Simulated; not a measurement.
K2TeOF4:
```cif
data_F16K8O4Te4
_chemical_formula_sum 'K8 Te4 O4 F16'
_space_group_name_H-M_alt 'Cmcm'
_space_group_IT_number 63
_space_group_name_Hall '-C 2c 2'
_cell_length_a 6.25824
_cell_length_b 13.48698
_cell_length_c 6.63470
_cell_angle_alpha 90.000
_cell_angle_beta 90.000
_cell_angle_gamma 90.000
loop_
_atom_site_label
_atom_site_type_symbol
_atom_site_symmetry_multiplicity
_atom_site_Wyckoff_symbol
_atom_site_fract_x
_atom_site_fract_y
_atom_site_fract_z
_atom_site_occupancy
K1 K 4 c 0.00000 0.56163 0.25000 1
K2 K 4 c 0.00000 0.24637 0.25000 1
Te1 Te 4 c 0.00000 0.10588 0.75000 1
O1 O 4 c 0.00000 0.23884 0.75000 1
F1 F 16 h 0.25996 0.38909 0.03448 1
```
(The calculation used a cell of 16 atoms; values per cell refer to that cell.)

Relaxed at zero pressure with r²SCAN (plane waves, PAW).

Problem. The volume is lowered by 3 % and shape and atoms relax at that volume. What pressure results, and how do the axes share the change?

Solution. 0.7 GPa; a -0.7 %, b -1.8 %, c -0.5 %; the energy rises by 1 meV/atom.

Problem. The gap sampled on the k-mesh is 5.50 eV before. And after?

Solution. 5.47 eV.

Problem. Give the new structure.

Solution. 
Space group Cmcm (No. 63); a = 6.2157 Å, b = 13.2439 Å, c = 6.5986 Å, α = 90.00°, β = 90.00°, γ = 90.00°

```
atom  site  symmetry       x       y       z
----  ----  --------  ------  ------  ------
K       4c       m2m  0.0000  0.5574  0.2500
K       4c       m2m  0.0000  0.2445  0.2500
Te      4c       m2m  0.0000  0.1050  0.7500
O       4c       m2m  0.0000  0.2403  0.7500
F      16h         1  0.2585  0.3895  0.0339
```

The phase is kept; no other phase was compared at this pressure.

The workflow started from a Materials Project entry (that database holds measured and hypothetical structures alike); the Crystallography Open Database files this formula in space group No. 63, but the cells were not matched. Whether it is the stable phase at ambient conditions was not checked. Symmetry was held in the r²SCAN relaxation; its stability against distortions is not shown here. Spin–orbit coupling is left out wherever it is not named.

Potentials: the later of the program's two PAW sets.
